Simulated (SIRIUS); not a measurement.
Set-up for a self-consistent single point of BaTiO₃ (P4mm, 5 atoms in the cell; from Materials Project mp-5986, changed as shown).

```xyz
5
Lattice="3.9106 0.0000 0.0000 0.0000 3.9106 0.0000 0.0000 0.0000 4.0206" Properties=species:S:1:pos:R:3 pbc="T T T"
Ba     1.9553     1.9553     2.3422
Ti     0.0000     0.0000     0.4022
O      0.0000     1.9553     0.2582
O      1.9553     0.0000     0.2582
O      0.0000     0.0000     2.2072
```

Level of theory: PBE, SSSP 1.1.2 precision PBE pseudopotentials (plane waves; SIRIUS).

SIRIUS settings:

| key | value |
|---|---|
| parameters.ngridk | 8 8 8 |
| parameters.xc_functionals | [XC_GGA_X_PBE, XC_GGA_C_PBE] |
| parameters.gk_cutoff | 9.487 1/bohr |
| parameters.pw_cutoff | 30 1/bohr |
| parameters.smearing | fermi_dirac |
| parameters.smearing_width | 0.00183747 Ha |
| potentials | SSSP 1.1.2 precision PBE pseudopotentials |
| parameters.electronic_structure_method | pseudopotential |
| parameters.num_bands | 24 |
| parameters.num_mag_dims | 0 |
| parameters.num_dft_iter | 100 |
| parameters.energy_tol | 1e-07 Ha |
| parameters.density_tol | 1e-06 |
| mixer.type | anderson |
| mixer.beta | 0.3 |
| mixer.use_hartree | true |

Results:

Number of valence electrons: 40
Number of bands: 24
Number of k-points after the program's reduction: 75
Number of plane waves (most at a k-point): 6032
Number of SCF iterations: 30
FFT grid: 75 × 75 × 75
Free energy E − TS: -9267.1048 eV
Gap on the k-point mesh: 1.93 eV
Pressure: 13.46 GPa
Largest force (vector length): 0.614 eV/Å

Forces (eV/Å):
| atom | Fx | Fy | Fz |
|---|---|---|---|
| Ba1 | 0.000 | 0.000 | -0.021 |
| Ti2 | 0.000 | 0.000 | -0.414 |
| O3 | 0.000 | 0.000 | -0.089 |
| O4 | 0.000 | 0.000 | -0.089 |
| O5 | 0.000 | 0.000 | 0.614 |

Stress (GPa, positive for compression):
```
13.49   0.00   0.00
 0.00  13.49   0.00
 0.00   0.00  13.39
```

Gaps are taken between levels on the mesh.

For comparison: a first run was changed to give this one (lattice scaled by 0.98), and from it to this one the free energy rises by 35.5 meV/atom, the pressure goes from 1.93 to 13.46 GPa, the largest force goes from 0.121 to 0.614 eV/Å and the gap on the mesh goes from 1.808 to 1.934 eV.

The structure comes from a collection of computed structures, made at another level of theory; the collection holds predicted forms beside known ones.

Cost on one core: around 8 core-minutes (rough).
